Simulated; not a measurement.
Al:
```cif
data_Al
_chemical_formula_sum 'Al1'
_space_group_name_H-M_alt 'Pm-3m'
_space_group_IT_number 221
_space_group_name_Hall '-P 4 2 3'
_cell_length_a 2.70104
_cell_length_b 2.70104
_cell_length_c 2.70104
_cell_angle_alpha 90.000
_cell_angle_beta 90.000
_cell_angle_gamma 90.000
loop_
_atom_site_label
_atom_site_type_symbol
_atom_site_symmetry_multiplicity
_atom_site_Wyckoff_symbol
_atom_site_fract_x
_atom_site_fract_y
_atom_site_fract_z
_atom_site_occupancy
Al1 Al 1 a 0.00000 0.00000 0.00000 1
```

This is the PBEsol-relaxed structure.

### Question
All from PBEsol in a plane-wave PAW code, unless another level is named. Predict the bulk modulus (Birch–Murnaghan fit).

### Answer
61.2 GPa.

### Question
What about the elastic constants (relaxed ions, GPa)?

### Answer
C11 = 153, C12 = 15.2, C44 = -21.0.

The start of the workflow was typed in or built on a structure type; neither database checked (COD, Materials Project) lists it. It is not the phase usual at ambient conditions (space group No. 225). The cell was relaxed with PBEsol under the symmetry of its start. At this level the phase is mechanically unstable. As this level gives no gap, shear constants depend on the k-mesh and smearing (Fermi–Dirac, 0.1 eV here).

Potentials: the earlier of the program's two PAW sets. The files were generated under PBE; for other functionals the program regenerates the frozen cores, and for LDA and PBEsol the local potential too.
